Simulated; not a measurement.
# BiF3-type CmAg3

Level of theory: DFT, PBEsol, scalar-relativistic, collinear spin; plane waves to 420 eV with PAW datasets, 8×8×8 k-mesh, Gaussian smearing of 0.05 eV; PAW files: the program's generated set soft_2.

```
CELL_PARAMETERS angstrom
0.00000 3.43928 3.43928
3.43928 0.00000 3.43928
3.43928 3.43928 0.00000
ATOMIC_POSITIONS crystal
Cm 0.00000 0.00000 0.00000
Ag 0.50000 0.50000 0.50000
Ag 0.25000 0.25000 0.25000
Ag 0.75000 0.75000 0.75000
```

The start was a prototype's sites filled with these elements, not a measured cell.

Magnetic state: ferromagnetic, site spin moments Cm 6.71 μB.

The cell is relaxed to zero pressure at this level.

Path: Γ–X–U | K–Γ–L–W–X, with Γ = (0.000, 0.000, 0.000), X = (0.500, 0.000, 0.500), U = (0.625, 0.250, 0.625), K = (0.375, 0.375, 0.750), L = (0.500, 0.500, 0.500), W = (0.500, 0.250, 0.750) in reciprocal vectors of the calculation's cell.

Q: Is it a metal or an insulator, and if it has a gap, where are the band edges on this path?

A: A metal: bands cross the Fermi level.

Levels between -3 and 5 eV from the Fermi level at the path's named points:
```tsv
point	spin	below E_F (eV)	above E_F (eV)
Γ	up	-2.96 -2.96 -2.96	0.55 0.55 0.55 3.35 3.35 3.81
Γ	down		0.16 0.56 0.56 0.56 0.85 0.85 0.85 1.08 1.08 1.08 4.38 4.38 4.40
X	up	-2.80 -2.80 -2.77 -2.74 -1.91 -0.64	0.71 0.71 3.00 3.07 3.08 3.08
X	down	-2.84 -1.97 -0.28	0.23 0.23 0.85 0.85 0.85 0.87 0.93 1.58 1.58 3.71 4.08 4.08 4.09
U and K	up	-2.98 -2.92 -2.80 -2.78 -2.71 -2.51 -2.00 -1.75	0.46 0.78 2.76 3.23 3.90 4.07
U and K	down	-2.43 -1.91 -1.69	0.38 0.56 0.80 0.87 0.89 0.90 0.90 1.29 1.58 3.67 4.16 4.79
L	up	-2.95 -2.88 -2.88 -2.86 -2.75 -2.75 -2.42	0.11 0.11 2.21 2.93 2.93 3.94
L	down	-2.45	0.41 0.61 0.61 0.76 0.76 0.85 0.93 0.93 0.94 2.94 3.95 3.95 4.38
W	up	-2.99 -2.99 -2.87 -2.82 -2.82 -2.65 -2.15 -1.62 -1.51 -1.51	2.32 2.32 2.97 3.09 4.79
W	down	-1.98 -1.51 -1.42 -1.42	0.83 0.83 0.86 0.87 0.87 0.89 0.96 3.03 3.03 3.92 4.10
```

Without a U the 5f levels of Cm lie too near the Fermi level, so their share of the states there, and what hangs on it, is overstated. These numbers lack spin–orbit coupling. Site moments are of spin, integrated over atomic spheres. Only parallel moments were tried, so the real magnetic order may be another.

The run behind this (4 atoms in its input, 2 SCF iterations) took 32 s (wall time) on 4 threads (processor not recorded). The program was a development build.
